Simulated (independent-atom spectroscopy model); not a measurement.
Model calculation of the specular X-ray reflectivity by Parratt recursion with Névot-Croce roughness and Henke factors; no beam divergence or background; θ is the grazing angle of incidence, not 2θ. Photon energy 6930.3 eV (λ = 1.7890 Å).

Question: A film of AlN lies on Si (density 2.33 g/cm³, roughness 0.81 nm). What thickness, density and surface roughness give this curve?

(θ (°), log₁₀ R): (0.090, -0.01), (0.130, -0.01), (0.170, -0.01), (0.210, -0.02), (0.250, -0.03), (0.290, -0.28), (0.330, -1.19), (0.370, -1.21), (0.410, -1.71), (0.450, -1.88), (0.490, -1.90), (0.530, -2.23), (0.570, -2.46), (0.610, -2.40), (0.650, -2.54), (0.690, -2.85), (0.730, -2.89), (0.770, -2.86), (0.810, -3.04), (0.850, -3.28), (0.890, -3.25), (0.930, -3.25), (0.970, -3.44), (1.010, -3.62), (1.050, -3.57), (1.090, -3.59), (1.130, -3.78), (1.170, -3.91), (1.210, -3.87), (1.250, -3.90), (1.290, -4.07), (1.330, -4.18), (1.370, -4.14), (1.410, -4.18), (1.450, -4.34), (1.490, -4.43), (1.530, -4.40), (1.570, -4.45), (1.610, -4.59), (1.650, -4.66), (1.690, -4.65), (1.730, -4.70), (1.770, -4.82), (1.810, -4.89), (1.850, -4.89), (1.890, -4.94), (1.930, -5.05), (1.970, -5.11), (2.010, -5.12), (2.050, -5.17)

Answer: The curve was made with thickness 31.8 nm, density 2.82 g/cm³ and roughness 0.45 nm. In a fit the fringe spacing fixes the thickness, the fringe contrast, and the critical angle where the film's is the higher one, the density, and the decay at high angle the roughness. Three successive clear minima on this grid, from 1.17° to 1.49°, give λ/(2Δsin θ) ≈ 32 nm without a refraction correction.
